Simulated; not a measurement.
Consider the following.

Zr:
```cif
data_Zr
_chemical_formula_sum 'Zr1'
_space_group_name_H-M_alt 'P 1'
_space_group_IT_number 1
_cell_length_a 3.04965
_cell_length_b 3.04965
_cell_length_c 3.04965
_cell_angle_alpha 109.471
_cell_angle_beta 109.471
_cell_angle_gamma 109.471
loop_
_space_group_symop_operation_xyz
  'x, y, z'
loop_
_atom_site_label
_atom_site_type_symbol
_atom_site_fract_x
_atom_site_fract_y
_atom_site_fract_z
_atom_site_occupancy
Zr1 Zr 0.00000 0.00000 0.00000 1
```

This is the PBEsol-relaxed structure.

### Question
All from the unnamed program at the PBEsol level (PAW), unless another level is named. Give the density of states at the Fermi level.

### Answer
1.5 states/eV per atom (mean over ±0.08 eV).

### Question
And the gap with spin–orbit coupling?

### Answer
none (metallic).

Space group Im-3m (bcc (W type)). This is a known high-temperature phase of the composition, computed here at zero pressure and temperature. Symmetry was held in the PBEsol relaxation. At this level the phase is dynamically unstable (imaginary phonons). No spin polarisation was allowed. Spin–orbit coupling is left out wherever it is not named.

Potentials: the earlier of the program's two PAW sets. The files were generated under PBE; for other functionals the program regenerates the frozen cores, and for LDA and PBEsol the local potential too.
